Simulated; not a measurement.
**From formation energies to a reaction energy: Ti3Br**

Method: DFT PBE, scalar-relativistic, plane waves, PAW. Settings: cutoff 420 eV, Γ-centred meshes spaced at most about 0.3 Å⁻¹, and about 0.25 Å⁻¹ or finer for metals (2π included), Gaussian smearing. Spin is collinear in cells that carry moments; the others ran without spin or lost their moments.

Energies over the elements count from the elements' standard structures at the same level, with no fitted energy shifts. The references include crystalline Br.

All energies are static (0 K, no zero-point motion). Weakly bound directions are ill-defined at this level, which has no dispersion term (TiBr3 P-1). In such compounds of Ti a zero gap at this level may well be an artefact, since no Hubbard U is applied. In Ti3Br P4/mmm an odd number of electrons in the primitive cell allows no gap without spin; a larger cell or a magnetic state could open one. The reference form of Br is held partly by dispersion forces, which this level lacks. The magnetic state reached may not be the lowest.

A trial structure of Ti3Br (reached from: MnFe3 type (P4/mmm); relaxed: space group P4/mmm (No. 123), a = 3.087 Å, c = 7.893 Å) has a formation energy of -0.010 eV/atom. At its composition the lowest mixture among the elements and 3 reference phases computed alike (known compounds that weren't computed, and may change it: Ti7Br16) consists of these:

```tsv
phase	source	ΔE_f (eV/atom)
Ti (solid)	element	-0.005
TiBr3 (P-1)	COD	-1.231
```

The lowest database cell of Ti (-0.005) lies slightly below the reference, hence the non-zero entry.

Question: Write the balanced decomposition and find its energy per atom, per formula unit and per mole of formula units.

Answer: Balancing Ti and Br gives 3 Ti3Br → 8 Ti + TiBr3. The left side holds 12 atoms, and the products take 8/12 (Ti) and 4/12 (TiBr3) of them. The mixture therefore lies at 8/12 × (-0.005) + 4/12 × (-1.231) = -0.414 eV/atom. The reaction energy is -0.414 − (-0.010) = -0.404 eV/atom. Times 4 atoms that is -1.616 eV per Ti3Br, and times 96.485 it is -156 kJ per mole of Ti3Br. Decomposition is downhill, so the trial structure is unstable against this mixture.
